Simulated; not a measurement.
## LuF and its competing phases

Theory: DFT PBE, scalar-relativistic, plane waves, PAW. All cells share a 420 eV cutoff and Γ-centred k meshes spaced about 0.3 Å⁻¹ or finer (0.25 for metals, 2π included). No spin polarisation.

The zero of energy is the elements' standard structures at the same level (F₂ as a molecule); no fitted shifts are applied.

These are static total energies at zero pressure.

The competitors are the elements and 1 reference phase of this chemical system (from databases or known types: LuF3), relaxed at the same level; other known phases may be missing.

The candidate was reached from: random cell.

```
Lu F
1.0
     3.66570    0.00000    0.00000
     0.00000    5.10538    0.00000
     0.00000    0.00000    7.86760
Lu F
4 4
Cartesian
  0.0000 0.0000 6.5359
  1.8329 2.5527 1.3317
  0.0000 0.0000 3.1396
  1.8329 2.5527 4.7280
  0.0000 1.2720 0.9301
  0.0000 3.8334 0.9301
  1.8329 3.8246 6.9375
  1.8329 1.2807 6.9375
```

Question: Where does it stand against these competitors?

Answer: Not stable. Its formation energy is -2.468 eV/atom. The lowest competing mixture at this composition is this:

| phase | space group | source | share of atoms | ΔE_f (eV/atom) |
| --- | --- | --- | --- | --- |
| Lu | - | element | 0.3333 | 0.000 |
| LuF3 | P-3m1 (No. 164) | Materials Project | 0.6667 | -3.975 |

The mixture lies at -2.650 eV/atom, and the candidate lies 182 meV/atom above it (181 meV/atom from unrounded values). The candidate matches no cell in the subsets of the Crystallography Open Database and the Materials Project at hand. It is metastable at best. Phonons aren't part of this comparison.
